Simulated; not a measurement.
## A plane-wave run on YbSe

Input file of the program:

```yaml
crystal:
  lattice:
    - [4.02058102, 0.0, 0.0]
    - [-2.01029101, 3.48192869, 0.0]
    - [0.0, 0.0, 6.56929058]
  atoms:
    - { symbol: Yb, position: [0.0, 0.0, 0.0] }
    - { symbol: Yb, position: [0.0, 0.0, 0.5] }
    - { symbol: Se, position: [0.33333, 0.66667, 0.25] }
    - { symbol: Se, position: [0.66666, 0.33333, 0.75] }
kpoints:
  mp_grid: { grid: [5, 5, 3], shift: [0.0, 0.0, 0.5] }
  band_path:
    path:
      - [0.0, 0.0, 0.0]
      - [0.5, 0.0, 0.0]
      - [0.33333333, 0.33333333, 0.0]
      - [0.0, 0.0, 0.0]
      - [0.0, 0.0, 0.5]
      - [0.5, 0.0, 0.5]
      - [0.33333333, 0.33333333, 0.5]
      - [0.0, 0.0, 0.5]
    npoints: 7
magnetization:
  spin_polarized: false
scf:
  occupations: { method: fermi_dirac, width: 0.1368 }
  lower_state_search: "off"
  max_iter: 200
hamiltonian:
  pseudopotentials: { kind: paw }
  xc: pbesol
  hubbard:
    projectors: all-electron-ortho-atomic
    sites:
      - { species: Yb, l: f, u_eff: 2.76 }
      - { species: Se, l: p, u_eff: 0.0 }
    v: [{ species: [Yb, Se], l: [f, p], v: 1.59, r_cut: 3.412 }]
basis:
  ecutwfc: 420
  fft_grid_basis: typed
output:
  forces: true
  stress: true
  eigenvalues: true
  bader: true
  populations: true
  elf: true
  write_potential: true
  volumetric_format: npy
  dos:
    e_range: [-12, 8]
    de: 0.05
    projected: { site_lists: { Se: [Se], Yb: [Yb] } }
checkpoint:
  read: saved_state
```

The saved state is an earlier solution for the same cell, perhaps on another mesh. 

Excerpt of what it printed:

```
Warning: the atoms were moved onto the symmetric positions of the space group found under crystal.symmetry.tolerance 1.0e-5 (fractional; no operation is sought that the atoms, as they stand in a round, miss by more than twice it, and no atom is moved by as much as it), and the run uses the moved positions.
Yb: projections on atomic orbitals take those of the free atom [Kr 4d10] 4f14 5s2 5p6 5d0 6s2, of charge +0.00 (hamiltonian.pseudopotentials.projection_atoms); the dataset's partial waves leave at most 1.5e-4 of an orbital's norm unspanned inside its sphere
Se: projections on atomic orbitals take those of the free atom [Ar] 3d10 4s2 4p4, of charge +0.00 (hamiltonian.pseudopotentials.projection_atoms); the dataset's partial waves leave at most 2.3e-6 of an orbital's norm unspanned inside its sphere
band count auto-derived: 49, from the close of a first SCF at 48 (N_el = 80.0; filled up to band 40; 48 by the electrons, moments and atoms)
Pseudopotentials: kind: paw
Pseudopotential: Yb, paw, valence charge 24, recommended cutoff 420 eV (normal), Yb.paw
Pseudopotential: Se, paw, valence charge 16, recommended cutoff 420 eV (normal), Se.paw
Functional definition: PBEsol
  exchange = pbesol_x
  correlation = pbesol_c
Crystal: 4 atoms, lattice volume = 91.966 Å³
Basis set: ecut = 420 eV, 1785 PW (Γ), exchange–correlation on 54×54×90 points (8 copies of the dense FFT grid, shifted against one another)
Bands: 48, of which v1, the nominal top of the filled ones, is band 40 counted from 1 (39 counted from 0)
Symmetry: 24 space group operations
Space group: P63/mmc (ITA 194), of the structure as read, at distance tolerance 4.5e-5 Å
k-points: 10 of 75
Initial density: read from a saved state, or passed on in memory by an earlier SCF of this step, an earlier step, the calling program or the single point that the run made first
Functional: x = pbesol(κ = 0.804, μ = 0.1235), c = pbesol(β = 0.046)
SCF iter   1: F=—  Δρ=2.32e-3  dr2=4.14e-3
SCF iter   2: F=—  Δρ=1.20e-2  dr2=1.02e-1  recentre
SCF iter   3: F=—  Δρ=7.66e-4  dr2=4.61e-4  defer=1
SCF iter   4: F=—  Δρ=1.10e-4  dr2=1.28e-5  defer=1
SCF iter   5: F=—  Δρ=3.59e-5  dr2=1.12e-6  defer=1
SCF iter   6: F=—  Δρ=2.58e-5  dr2=4.75e-7  defer=1
SCF iter   7: F=—  Δρ=1.22e-5  dr2=1.10e-7  defer=1
SCF iter   8: F=-38208.4223 eV  Δρ=2.00e-6  dr2=2.43e-9
SCF iter   1: F=—  Δρ=2.00e-6  dr2=2.66e-9
SCF iter   2: F=—  Δρ=1.33e-5  dr2=1.27e-7
SCF iter   3: F=-38208.4223 eV  Δρ=5.16e-6  dr2=1.89e-8
Free energy (F): -38208.4223 eV
Harris-Foulkes:  -38208.4223 eV  (|F-HF|=4.09e-8)
Internal energy: -38208.3136 eV  (E = F + TS)
E sigma→0 (E₀):  -38208.3679 eV
Entropy (-TS):   -0.1087 eV (-27.186 meV/atom)
Fermi energy:    13.5718 eV
--- Stress (GPa, compression-positive) ---
        3.7157       0.0000       0.0000
        0.0000       3.7157       0.0000
        0.0000       0.0000       9.8345
  P = ⅓ Tr σ = 5.7553 GPa (57.553 kbar)
--- Löwdin populations: 4 sites ---
  site symbol       q [e]
     0     Yb     23.9727
     1     Yb     23.9727
     2     Se     15.9888
     3     Se     15.9888
  spilling = 0.0010 (of n_electrons = 80.0000)
--- Bader charges: 4 sites ---
  site symbol  charge [e]  shift [e]
     0     Yb      1.3191     0.0000
     1     Yb      1.3191     0.0000
     2     Se     -1.3191     0.0000
     3     Se     -1.3191     0.0000
```

Absolute energies hang on the potentials; compare differences alone.

Origin: a known structure type with other elements, at an estimated volume, so it need not be a known compound. Caveats: no spin polarisation, so a magnetic state may lie lower; the k mesh is coarse if the cell is a metal.

Timing: the run behind this (4 atoms in its input) took 28 s on one thread (processor not recorded). The program was a development build.
